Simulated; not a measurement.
**A Si vacancy next to Sb started on a Si site in diamond Si, 63 atoms, charge −1**

These are results of DFT, PBEsol, PAW, plane waves, not measurements.

Command:

```sh
dft run in.yaml --threads 4 --pin off --max-ram 42750MiB --runs-dir r --events-out ev --progress --plain --backend cuda --devices 0, --max-vram 37GiB
```

The input less its lattice and atoms:

```yaml
crystal:
  symmetry: { detect: false }
kpoints:
  mp_grid: { grid: [1, 1, 1], shift: [0.25, 0.25, 0.25] }
hamiltonian:
  xc: pbesol
total_charge: -1
scf:
  occupations: { method: fermi_dirac, width: 0.01 }
relax:
  f_tol: 0.03
  max_steps: 80
  escape_saddle: false
  adjacent_minimum: "off"
output:
  forces: true
  eigenvalues: true
  populations: true
  charged_corrections: { epsilon: 11.7 }
```

Start:

```
Si Sb
1.0
    10.86558    0.00000    0.00000
     0.00000   10.86558    0.00000
     0.00000    0.00000   10.86558
Si Sb
62 1
Direct
  0.00088 0.00370 0.00043
  0.00101 0.99800 0.50110
  0.99895 0.50017 0.00356
  0.00481 0.50377 0.49926
  0.49763 0.00156 0.00221
  0.50128 0.99996 0.50095
  0.49787 0.49910 0.00140
  0.12590 0.12056 0.12504
  0.12382 0.12615 0.61956
  0.12469 0.62734 0.12403
  0.12498 0.62567 0.62501
  0.62430 0.12491 0.12294
  0.62712 0.12406 0.62444
  0.62756 0.62445 0.11983
  0.24936 0.24797 0.99766
  0.25039 0.25069 0.49935
  0.25050 0.74835 0.00065
  0.25380 0.75110 0.50167
  0.74898 0.25284 0.99924
  0.74967 0.25146 0.49884
  0.75058 0.75265 0.00281
  0.75137 0.74640 0.50191
  0.37931 0.37050 0.12525
  0.37815 0.37616 0.62399
  0.37095 0.87374 0.12561
  0.37577 0.87527 0.62173
  0.87480 0.37534 0.12581
  0.87726 0.37211 0.62484
  0.87371 0.87313 0.12624
  0.87521 0.87979 0.62456
  0.24904 0.99964 0.25328
  0.25182 0.99921 0.74978
  0.25450 0.49773 0.24969
  0.24921 0.50166 0.75083
  0.74951 0.99951 0.25013
  0.74806 0.99902 0.75162
  0.74932 0.50214 0.25177
  0.75018 0.50043 0.74916
  0.37204 0.12361 0.37534
  0.37595 0.12422 0.87594
  0.37534 0.62439 0.37347
  0.37682 0.62582 0.87362
  0.87537 0.12703 0.37921
  0.87636 0.12627 0.87620
  0.87403 0.62526 0.37307
  0.87623 0.62671 0.87692
  0.00105 0.25171 0.25342
  0.00007 0.25072 0.75006
  0.00205 0.74803 0.25004
  0.00027 0.74901 0.75021
  0.50474 0.25283 0.25063
  0.50418 0.24864 0.75039
  0.49988 0.74950 0.24802
  0.49695 0.75147 0.75232
  0.12426 0.37298 0.37036
  0.12687 0.37529 0.87503
  0.12576 0.87718 0.37217
  0.12614 0.87609 0.87614
  0.62504 0.37673 0.37476
  0.62357 0.37337 0.87943
  0.62259 0.86962 0.37484
  0.62618 0.87341 0.87255
  0.62645 0.62323 0.62372
```

Steps:

```json
{"step": "start", "energy less the first (eV)": "0.000", "largest force component (eV/Å)": "2.979"}
{"step": "1", "energy less the first (eV)": "-1.397", "largest force component (eV/Å)": "1.240"}
{"step": "2", "energy less the first (eV)": "-1.842", "largest force component (eV/Å)": "0.574"}
{"step": "3", "energy less the first (eV)": "-2.039", "largest force component (eV/Å)": "0.362"}
{"step": "4", "energy less the first (eV)": "-2.098", "largest force component (eV/Å)": "0.080"}
{"step": "5", "energy less the first (eV)": "-2.117", "largest force component (eV/Å)": "0.039"}
{"step": "6", "energy less the first (eV)": "-2.122", "largest force component (eV/Å)": "0.048"}
{"step": "7", "energy less the first (eV)": "-2.123", "largest force component (eV/Å)": "0.016"}
{"step": "8", "energy less the first (eV)": "-2.124", "largest force component (eV/Å)": "0.012"}
```

A structure on the way, about -2.10 eV from the start:

```xyz
63
Lattice="10.8656 0.0000 0.0000 0.0000 10.8656 0.0000 0.0000 0.0000 10.8656" Properties=species:S:1:pos:R:3 pbc="T T T"
Si    0.0134    0.0049    0.0069
Si    0.0050   10.8649    5.4539
Si    0.0018    5.4502   10.8643
Si    0.0020    5.4343    5.4348
Si    5.4573   10.8630    0.0022
Si    5.4390    0.0017    5.4344
Si    5.4419    5.4367    0.0003
Si    1.3731    1.3638    1.3685
Si    1.3846    1.3767    6.7862
Si    1.3793    6.7869    1.3750
Si    1.3723    6.7907    6.7988
Si    6.7911    1.3786    1.3763
Si    6.7963    1.3725    6.7951
Si    6.8047    6.7972    1.3663
Si    2.7360    2.7304    0.0170
Si    2.7745    2.7705    5.4811
Si    2.7237    8.1531    0.0149
Si    2.7650    8.1038    5.4253
Si    8.1584    2.7147    0.0096
Si    8.1109    2.7594    5.4166
Si    8.1556    8.1515   10.8603
Si    8.1393    8.1348    5.4254
Si    4.0933    4.0896    1.3861
Si    4.2028    4.2147    6.6828
Si    4.0894    9.5061    1.3786
Si    4.0758    9.5067    6.7985
Si    9.5150    4.0798    1.3706
Si    9.5114    4.0660    6.7947
Si    9.5178    9.5091    1.3581
Si    9.4965    9.4908    6.7864
Si    2.7400    0.0138    2.7370
Si    2.7210    0.0094    8.1538
Si    2.7630    5.4692    2.7608
Si    2.7521    5.4151    8.1238
Si    8.1588    0.0121    2.7131
Si    8.1529   10.8649    8.1466
Si    8.1252    5.4195    2.7465
Si    8.1412    5.4208    8.1361
Si    4.0946    1.3939    4.0914
Si    4.0861    1.3715    9.5109
Si    4.2044    6.6671    4.1901
Si    4.0720    6.7970    9.5098
Si    9.5110    1.3738    4.0809
Si    9.5147    1.3557    9.5091
Si    9.5134    6.7986    4.0673
Si    9.4968    6.7866    9.4913
Si    0.0203    2.7300    2.7318
Si    0.0159    2.7135    8.1525
Si    0.0189    8.1531    2.7183
Si    0.0027    8.1493    8.1491
Si    5.4780    2.7670    2.7633
Si    5.4169    2.7556    8.1143
Si    5.4319    8.1102    2.7581
Si    5.4314    8.1344    8.1374
Si    1.3924    4.0859    4.0935
Si    1.3726    4.0785    9.5125
Si    1.3829    9.5042    4.0856
Si    1.3643    9.5078    9.5111
Si    6.6798    4.2139    4.1879
Si    6.7998    4.0661    9.5069
Si    6.8057    9.5127    4.0698
Si    6.7918    9.4956    9.4930
Sb    6.3545    6.3429    6.3563
```

End:

```
Si Sb
1.0
    10.86558    0.00000    0.00000
     0.00000   10.86558    0.00000
     0.00000    0.00000   10.86558
Si Sb
62 1
Direct
  0.00128 0.00090 0.00083
  0.00029 0.99972 0.50248
  0.00028 0.50215 0.99997
  0.00107 0.50091 0.50074
  0.50276 0.99970 0.99994
  0.50131 0.00058 0.50086
  0.50117 0.50083 0.00074
  0.12661 0.12610 0.12625
  0.12755 0.12708 0.62455
  0.12759 0.62459 0.12711
  0.12672 0.62597 0.62622
  0.62504 0.12706 0.12709
  0.62645 0.12632 0.62615
  0.62660 0.62606 0.12628
  0.25250 0.25197 0.00212
  0.25533 0.25484 0.50394
  0.25093 0.75086 0.00125
  0.25264 0.75004 0.50041
  0.75130 0.25046 0.00115
  0.75052 0.25211 0.50024
  0.75038 0.74993 0.99873
  0.74501 0.74428 0.50270
  0.37750 0.37701 0.12846
  0.38360 0.38323 0.62321
  0.37647 0.87623 0.12599
  0.37690 0.87496 0.62665
  0.87677 0.37589 0.12591
  0.87538 0.37648 0.62642
  0.87543 0.87500 0.12493
  0.87259 0.87208 0.62325
  0.25263 0.00205 0.25221
  0.25099 0.00114 0.75091
  0.25524 0.50373 0.25486
  0.25249 0.50006 0.75032
  0.75137 0.00122 0.25053
  0.75029 0.99859 0.74981
  0.75074 0.50020 0.25209
  0.74501 0.50274 0.74490
  0.37763 0.12844 0.37717
  0.37650 0.12576 0.87644
  0.38358 0.62310 0.38311
  0.37671 0.62662 0.87515
  0.87680 0.12584 0.37614
  0.87533 0.12493 0.87479
  0.87568 0.62678 0.37615
  0.87281 0.62334 0.87245
  0.00251 0.25202 0.25221
  0.00160 0.25057 0.75082
  0.00181 0.75096 0.25042
  0.99908 0.74987 0.74990
  0.50432 0.25483 0.25483
  0.50050 0.25204 0.75026
  0.50081 0.75013 0.25223
  0.50329 0.74433 0.74472
  0.12886 0.37704 0.37717
  0.12629 0.37598 0.87640
  0.12645 0.87630 0.37611
  0.12535 0.87493 0.87493
  0.62364 0.38323 0.38306
  0.62688 0.37631 0.87511
  0.62718 0.87509 0.37638
  0.62377 0.87221 0.87228
  0.56632 0.56563 0.56563
```

Self-consistency was reached.

Time: 11 s of wall time on one NVIDIA H100 with 4 processor threads, on a host shared with other runs; peak host memory 1.5 GiB.

How much energy did the relaxation gain, and which atom moved most?

2.12 eV in 8 steps, from a start with small random displacements; atom 63 (Sb) moved 1.10 Å, the median atom 0.05 Å (drift of the whole cell removed).
